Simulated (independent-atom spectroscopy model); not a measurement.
Simulated microprobe data: single-scattering Monte Carlo (8000 tracks, Dirac elastic cross sections, Joy-Luo stopping), k-ratios against notional pure-element standards, absorption on the way out, no fluorescence or Coster-Kronig feeding. H to Be give no line.

Question: At 20 keV and take-off angle 52.5° a compound of density 9.223 g/cm³ gives the k-ratios Pd Lα 0.867, S Kα 0.0905. It holds only these elements. What is its simplest formula?

Answer: The composition follows by iterating the matrix correction: Pd₃S, with mass fractions Pd 90.9 %, S 9.1 %. The matrix corrections, mass fraction over k-ratio, are Pd 1.05, S 1.01; the escaping fractions of the generated X-rays are Pd 0.82, S 0.76.

Run: 0.69 s of CPU time on 1 thread of Intel(R) Xeon(R) Processor @ 2.60GHz (shared host), peak memory 0.87 GiB. The time includes the standards where they had not yet been cached.
